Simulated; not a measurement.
### Question
Each is relaxed and computed with DFT-PBEsol with PAW potentials. Which is the only one with a gap?
(A) WO3, P2_1/c (W on 4e, O on 4e, O on 4e, O on 4e)
(B) AlBW, Cmcm (W on 4c, Al on 4c, B on 4c)
(C) WC, P-6m2 (W on 1a, C on 1f)
(D) W2C, P-3m1 (C on 1a, W on 2d)

### Answer
A, WO3, P2_1/c (W on 4e, O on 4e, O on 4e, O on 4e). WO3: gap 1.40 eV (indirect); W2C: metal; WC: metal; AlBW: metal. Standing as an ambient phase not checked: WO3, P2_1/c (W on 4e, O on 4e, O on 4e, O on 4e); AlBW, Cmcm (W on 4c, Al on 4c, B on 4c). All cells were relaxed under the symmetry of their starts (and spin orders); stability against distortions was not tested throughout. Rows with no word on spin ran without spin polarisation. Scalar-relativistic: spin–orbit coupling is off unless named, which matters more the heavier the elements.

Potentials: the later of the program's two PAW sets.
